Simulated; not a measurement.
**AuS: reading a single point**

```
S Au
1.0
     3.89270    0.00000    0.00000
     1.94635   -5.49515    0.00000
     0.00000    0.00000   -4.46442
S Au
2 2
Cartesian
  1.9463 -3.9301 -3.3483
  3.8927 -1.5650 -1.1161
  1.9463 -0.8133 -3.3483
  3.8927 -4.6819 -1.1161
```

Method: PBE, no spin polarisation; PAW, plane waves to 420 eV, 7×7×6 Γ-centred mesh, cold occupations (width 0.05 eV), atoms fixed.

Q: Where is the largest force?

A: The largest is on Au3 (and as large on other atoms): 0.79 eV/Å, components (0.00, -0.79, 0.00). It makes 126° with the line to a nearest neighbour, Au4 at 2.76 Å.

Q: Describe some of the short contacts.

A: Au–Au at 2.76 Å: least valence density 0.35 e/Å³ and ELF 0.23 there. S–Au at 3.06 Å: least valence density 0.18 e/Å³ and ELF 0.20 there. These are pseudo-fields; inside the PAW spheres they differ from the all-electron ones.

Q: What happens at the Fermi level?

A: It is a metal, with about 6.6 states/eV a cell as the mean within 0.25 eV of the Fermi level, mostly S p (77 %) and Au d (21 %).

Q: Which element gives electrons and which takes them?

A: Bader charges in e: Au +0.25, S -0.25. In the mean Au gives up most and S takes most.

Origin: a known structure type with other elements, at an estimated volume, so it need not be a known compound. Caveats: many states at the Fermi level without spin polarisation, so a magnetic state may lie lower.

The run behind this (4 atoms in its input) needed 55 s on one thread (processor not recorded). The program was a development build.
